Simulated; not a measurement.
Consider the following.

MgAl$_{2}$Ge$_{2}$:
```yaml
crystal:
  lattice:
    - [4.13202, 0.00000, 0.00000]
    - [-2.06601, 3.57843, 0.00000]
    - [0.00000, 0.00000, 6.81391]
  atoms:
    - { symbol: Mg, position: [0.00000, 0.00000, 0.00000] }
    - { symbol: Al, position: [0.66667, 0.33333, 0.36930] }
    - { symbol: Al, position: [0.33333, 0.66667, 0.63070] }
    - { symbol: Ge, position: [0.66667, 0.33333, 0.76118] }
    - { symbol: Ge, position: [0.33333, 0.66667, 0.23882] }
```

This is the PBE-relaxed structure.

Q: All from PBE in a plane-wave PAW code, unless another level is named. Predict the electronic character.

A: metallic (no gap).

Q: Predict the density of states at the Fermi level.

A: 0.19 states/eV per atom (mean over ±0.08 eV).

Q: Predict the formation energy from the elements (no fitted shifts).

A: -0.086 eV/atom.

Space group P-3m1. The workflow started from a Materials Project entry (that database holds measured and hypothetical structures alike); the Crystallography Open Database copy checked does not list it. Whether it is the stable phase at ambient conditions was not checked. The PBE relaxation kept the symmetry of its start; its stability against distortions is not shown here. The references are the lowest solids computed at this level, not always the standard phases. Scalar-relativistic: spin–orbit coupling is off unless named, which matters more the heavier the elements.

Potentials: the earlier of the program's two PAW sets.
